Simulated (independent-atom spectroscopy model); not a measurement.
**Ion backscattering of Sr₃HoRhO₆**

Material: Sr₃HoRhO₆, density 6.486 g/cm³ (from a DFT-relaxed cell). Simulated ion backscattering from a thin film (Rutherford cross sections with L'Ecuyer screening, mean atomic weights, no energy loss or resonances); ideal resolution, and atoms about as light as the ion give no peak.

Conditions: 2 MeV ⁴He ions, scattering angle 160°.

| energy (keV) | assignment | relative intensity | kinematic factor | cross section (b/sr) |
| --- | --- | --- | --- | --- |
| 742 | O | 7.7 | 0.3708 | 0.0780 |
| 1675 | Sr | 96.9 | 0.8375 | 1.97 |
| 1720 | Rh | 45.3 | 0.8599 | 2.76 |
| 1820 | Ho | 100.0 | 0.9101 | 6.09 |
